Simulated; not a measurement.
Given:

Nb2O5:
```yaml
crystal:
  lattice:
    - [6.43444, 1.91018, 0.00000]
    - [-6.43444, 1.91018, 0.00000]
    - [-0.04558, 0.00000, 3.95773]
  atoms:
    - { symbol: Nb, position: [0.85338, 0.14662, 0.93767] }
    - { symbol: Nb, position: [0.14662, 0.85338, 0.06233] }
    - { symbol: O, position: [0.85114, 0.14886, 0.48676] }
    - { symbol: O, position: [0.14886, 0.85114, 0.51324] }
    - { symbol: O, position: [0.00000, 0.00000, 0.00000] }
    - { symbol: O, position: [0.68485, 0.31515, 0.00376] }
    - { symbol: O, position: [0.31515, 0.68485, 0.99624] }
```

This is the PBEsol-relaxed structure.

**Question.** All from PBEsol (plane waves, PAW), unless another level is named. Predict the HSE06 gap on the PBEsol cell.

**Answer.** 3.62 eV.

**Question.** And the smallest direct gap on the standard path?

**Answer.** 2.90 eV.

**Question.** And the electron effective mass?

**Answer.** 0.43, 0.46, 1.9 mₑ (principal values).

**Question.** Give the band gap.

**Answer.** 2.17 eV (indirect).

**Question.** What about the weight of the valence-edge state by species (Voronoi cells)?

**Answer.** O 99 %.

**Question.** And the weight of the conduction-edge state by species (Voronoi cells)?

**Answer.** Nb 70 %, O 30 %.

Space group C2/m. The workflow started from a Materials Project entry (that database holds measured and hypothetical structures alike); the Crystallography Open Database copy checked does not list it. COD files the formula under space group No. 3, 15, 139, so this cell is another polymorph or a model. Its standing as an ambient phase is unchecked. Symmetry was held in the PBEsol relaxation; whether a distortion lowers the energy is not shown. The run is not spin-polarised. Spin–orbit coupling is left out wherever it is not named.

Potentials: the later of the program's two PAW sets.
